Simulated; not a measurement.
Si3N4 in space group P6_3/m (No. 176; Si on 6h, N on 6h, N on 2c) under volume change, the unnamed program at the r²SCAN level (PAW), shape and atoms relaxed at each volume.

```
V (Å³/atom)  E − E(relaxed) (meV/atom)  P (GPa)  gap on the k-mesh (eV)
-----------  -------------------------  -------  ----------------------
9.462                                …        …                       …
9.774                             32.8    17.67                    5.23
10.086                               …        …                       …
10.398                             0.0    -0.01                    5.00
10.710                             7.1    -7.12                    4.89
11.021                            27.1   -13.28                    4.78
11.333                            58.3   -18.61                    4.49
```

**Question.** What belongs in the gaps?

**Answer.** 
- 10.086, E − E(relaxed) (meV/atom): 7.8
- 10.086, P (GPa): 8.21
- 10.086, gap on the k-mesh (eV): 5.11
- 9.462, E − E(relaxed) (meV/atom): 77.5
- 9.462, P (GPa): 28.58
- 9.462, gap on the k-mesh (eV): 5.34

**Question.** What does a third-order Birch–Murnaghan fit give for V₀, B₀ and B′?

**Answer.** V₀ = 10.40 Å³/atom, B₀ = 254 GPa, B′ = 3.8.

The r²SCAN relaxation kept the symmetry of its start.

Potentials: the later of the program's two PAW sets.
